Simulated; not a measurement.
## Sr3Li4Sb4, vacancy hop by nudged elastic band

Launch command:

```bash
dft run input.yaml --threads 4 --pin off --max-ram 8192MiB --backend cpu --events-out ev --progress --plain --runs-dir out
```

The input file (plane waves):

```yaml
crystal:
  lattice:
    - [-3.1e-07, 9.836938, 0.0]
    - [-2.4e-07, 0.0, 7.559123]
    - [7.98243404, 2.45923475, -3.77956125]
  atoms:
    - { symbol: Sr, position: [0.24896295, -0.00041944, 0.00166494] }
    - { symbol: Sb, position: [-0.00048824, 0.31065827, -0.00126255] }
    - { symbol: Sb, position: [0.00331818, 0.68910463, -0.00117563] }
    - { symbol: Sb, position: [0.14190484, 0.2119086, 0.42266982] }
    - { symbol: Sb, position: [0.36017438, 0.7907434, 0.57659478] }
    - { symbol: Sr, position: [0.18361956, 0.63165357, 0.25986035] }
    - { symbol: Sr, position: [0.31274423, 0.37126815, 0.73768195] }
    - { symbol: Li, position: [0.4097624, 0.37431399, 0.36502924] }
    - { symbol: Li, position: [0.40878229, 0.9864473, 0.35892773] }
    - { symbol: Li, position: [0.0906984, 0.62482507, 0.63594324] }
    - { symbol: Sr, position: [0.75088934, 0.0018928, 0.00056682] }
    - { symbol: Sb, position: [0.49762549, 0.31043546, -0.00024409] }
    - { symbol: Sb, position: [0.5026317, 0.68771898, -0.0028082] }
    - { symbol: Sb, position: [0.64394091, 0.20955134, 0.42438578] }
    - { symbol: Sb, position: [0.85609032, 0.78842335, 0.57444595] }
    - { symbol: Sr, position: [0.68487152, 0.62939188, 0.2624734] }
    - { symbol: Sr, position: [0.81905827, 0.36733143, 0.73724302] }
    - { symbol: Li, position: [0.91042482, 0.3706067, 0.35520219] }
    - { symbol: Li, position: [0.58706252, 0.00835307, 0.64416257] }
    - { symbol: Li, position: [0.91097612, 0.98560681, 0.35928546] }
    - { symbol: Li, position: [0.58818309, 0.62872681, 0.6433097] }
kpoints:
  mp_grid: { grid: [2, 2, 2] }
magnetization:
  spin_polarized: false
scf:
  occupations: { method: fermi_dirac, width: 0.05 }
hamiltonian:
  pseudopotentials: { kind: paw }
  xc: pbe
basis:
  ecutwfc: 420
neb:
  images: 3
  relax_end_points: true
  climbing: true
  f_tol: 0.05
  max_iterations: 40
  order_check: false
  final_atoms:
    - { symbol: Sr, position: [0.24896295, -0.00041944, 0.00166494] }
    - { symbol: Sb, position: [-0.00048824, 0.31065827, -0.00126255] }
    - { symbol: Sb, position: [0.00331818, 0.68910463, -0.00117563] }
    - { symbol: Sb, position: [0.14190484, 0.2119086, 0.42266982] }
    - { symbol: Sb, position: [0.36017438, 0.7907434, 0.57659478] }
    - { symbol: Sr, position: [0.18361956, 0.63165357, 0.25986035] }
    - { symbol: Sr, position: [0.31274423, 0.37126815, 0.73768195] }
    - { symbol: Li, position: [0.4097624, 0.37431399, 0.36502924] }
    - { symbol: Li, position: [0.40878229, 0.9864473, 0.35892773] }
    - { symbol: Li, position: [0.08870485, 1.00942421, 0.64071246] }
    - { symbol: Sr, position: [0.75088934, 0.0018928, 0.00056682] }
    - { symbol: Sb, position: [0.49762549, 0.31043546, -0.00024409] }
    - { symbol: Sb, position: [0.5026317, 0.68771898, -0.0028082] }
    - { symbol: Sb, position: [0.64394091, 0.20955134, 0.42438578] }
    - { symbol: Sb, position: [0.85609032, 0.78842335, 0.57444595] }
    - { symbol: Sr, position: [0.68487152, 0.62939188, 0.2624734] }
    - { symbol: Sr, position: [0.81905827, 0.36733143, 0.73724302] }
    - { symbol: Li, position: [0.91042482, 0.3706067, 0.35520219] }
    - { symbol: Li, position: [0.58706252, 0.00835307, 0.64416257] }
    - { symbol: Li, position: [0.91097612, 0.98560681, 0.35928546] }
    - { symbol: Li, position: [0.58818309, 0.62872681, 0.6433097] }
```

Origin of the cell: a database entry, scaled a little.

The cell is 2×1×1 cells of Sr3Li4Sb4 with one Li taken out; atom 10 (Li) hops into the empty site, 2.89 Å away before the end points are relaxed. All atoms were shaken by about 0.02 Å first.

Output (shortened):

```
SCF iter   1: F=—  HF=-74591.748358 eV  Δρ=1.89e-3  dr2=9.13e-2  defer=47
SCF iter   2: F=—  HF=-74591.742569 eV  Δρ=1.19e-3  dr2=4.00e-2  defer=66
SCF iter   3: F=—  HF=-74591.738398 eV  Δρ=5.66e-4  dr2=2.97e-3  defer=66
[… 3 lines left out …]
SCF iter   7: F=—  HF=-74591.737830 eV  Δρ=1.91e-5  dr2=4.02e-6  defer=96
SCF iter   8: F=—  HF=-74591.737830 eV  Δρ=5.91e-6  dr2=6.61e-7  defer=96
SCF iter   9: F=-74591.737829 eV  HF=-74591.737830 eV  Δρ=1.84e-6  dr2=8.53e-8
NEB iter   1: max|band force component| = 7.296e-1 eV/Å  barrier→ = 0.3494 eV  barrier← = 0.3495 eV  Δτ_max = 0.1973 Å  (49 SCF iters)
NEB iter   2: max|band force component| = 3.832e-1 eV/Å  barrier→ = 0.2396 eV  barrier← = 0.2396 eV  CI = image 2  Δτ_max = 0.1666 Å  (27 SCF iters)
NEB iter   3: max|band force component| = 1.615e-1 eV/Å  barrier→ = 0.1750 eV  barrier← = 0.1751 eV  CI = image 2  Δτ_max = 0.0599 Å  (24 SCF iters)
NEB iter   4: max|band force component| = 3.253e-2 eV/Å  barrier→ = 0.1656 eV  barrier← = 0.1657 eV  CI = image 2  Δτ_max = 0.0000 Å  (22 SCF iters)
--- NEB band (5 images, 4 band iterations, 122 SCF iterations, 86 more in tests of the images' electronic states and relaxations of end points) ---
  forward barrier  = 0.165605 eV
  backward barrier = 0.165654 eV
  lagrangian_above_aufbau_ev (what the smearing adds, to first order; not taken off the barriers): saddle image -0.033003 eV, end points -0.033855 and -0.033622 eV
  climbing image's point = of an order that was not read
  energies are F+E_penalty+E_count in eV, relative to image 0
  image     s (Å)  Δ vs image 0  max|band force component| (eV/Å)
      0    0.0000      0.000000                                 —
      1    0.6936      0.099383                          1.770e-2
  *   2    1.3874      0.165605                          3.253e-2
      3    2.0816      0.099248                          1.815e-2
      4    2.7758     -0.000049                                 —
```

The converged band:

```tsv
image	path over all atoms (Å)	ΔF (eV)	Li x	y	z (Å)
0	0.00	0.000	5.26	2.46	2.48
1	0.69	0.099	5.53	2.46	3.10
2	1.39	0.166	5.67	2.46	3.78
3	2.08	0.099	5.53	2.46	4.46
4	2.78	0.000	5.26	2.46	5.07
```

Highest image (2), forces in eV/Å:

```xyz
21
Lattice="0.000 9.837 0.000 0.000 0.000 7.559 7.982 2.459 -3.780" Properties=species:S:1:pos:R:3:forces:R:3 pbc="T T T" image=2
Sr   -0.017    2.516   -0.003    0.006   -0.019    0.000
Sb    0.030    0.014    2.279    0.005   -0.012    0.015
Sb    0.030    0.014    5.275    0.005   -0.012   -0.016
Sb    3.305    2.456   -0.003   -0.004    0.001    0.000
Sb    4.523    4.991    3.777   -0.017    0.023    0.000
Sr    2.192    2.437    3.777    0.005   -0.010    0.000
Sr    5.828    4.765   -0.003    0.033   -0.013    0.000
Li    2.741    4.917    1.463   -0.002    0.006   -0.001
Li    2.741    4.917    6.090   -0.002    0.006    0.001
Li    5.674    2.461    3.777    0.019    0.004    0.000
Sr    0.006    7.328   -0.003    0.006    0.020    0.000
Sb   -0.037    4.917    2.351   -0.009    0.011   -0.025
Sb   -0.037    4.917    5.203   -0.009    0.011    0.025
Sb    3.394    7.367   -0.003    0.019    0.000    0.000
Sb    4.562    9.761    3.777   -0.018   -0.023    0.000
Sr    2.067    7.394    3.777   -0.004    0.009    0.000
Sr    5.832    9.998   -0.002    0.001    0.015    0.000
Li    2.769    9.829    1.460   -0.010   -0.006   -0.012
Li    5.175    7.376   -2.309   -0.007   -0.002   -0.001
Li    2.769    9.829    6.094   -0.010   -0.006    0.012
Li    5.175    7.376    2.304   -0.007   -0.002    0.001
```

Barrier of this path: 0.17 eV forwards, 0.17 eV backwards, after 4 band iterations.

Caveats: no moments, though an odd count or open d shells may carry them; no spin-orbit coupling, though heavy elements are present; the k mesh is coarse if the cell is a metal; a small cell with a neutral vacancy and no spin, whose shape can make like sites unlike; the cell is held at a rescaled volume, and strain moves barriers; the hop was drawn among near neighbours and need not be the easiest path; few images and a loose tolerance, and neither the top nor the ends were tested for their order.

Time: 4.8 min on 4 threads of Arm Neoverse V1, with other jobs on the host, peak memory 3 GiB, from the program's own first density.
